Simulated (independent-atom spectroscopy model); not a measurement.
# Angle-resolved photoemission from 0.52 nm W on InP

Calculated: angle-resolved photoelectron peak ratio of a uniform film on a substrate, with effective attenuation lengths from TPP-2M inelastic mean free paths (nominal band gaps) corrected for elastic scattering by the single-scattering albedo, Dirac-Hartree-Slater cross sections, magic-angle geometry in the dipole approximation. Angles are from the surface normal. Film W (18.78 g/cm³) on InP (4.81 g/cm³), photon energy 1253.6 eV, peaks W 4d5/2 (film) and In 3d5/2 (substrate).

Attenuation lengths: 1.10 nm for the film peak in the film, 0.936 nm for the substrate peak in the film and 1.61 nm in the substrate.

The ratio is R = R∞·[1 − exp(−d/(L_f cos θ))]/exp(−d/(L_s cos θ)), with L_f and L_s the first two lengths and R∞ = 1.304 the ratio of the bulk signals, which holds the third.

| emission angle (°) | film/substrate ratio |
| --- | --- |
| 0 | 0.859 |
| 10 | 0.877 |
| 20 | 0.934 |
| 30 | 1.05 |
| 40 | 1.24 |
| 45 | 1.40 |
| 50 | 1.62 |
| 55 | 1.93 |
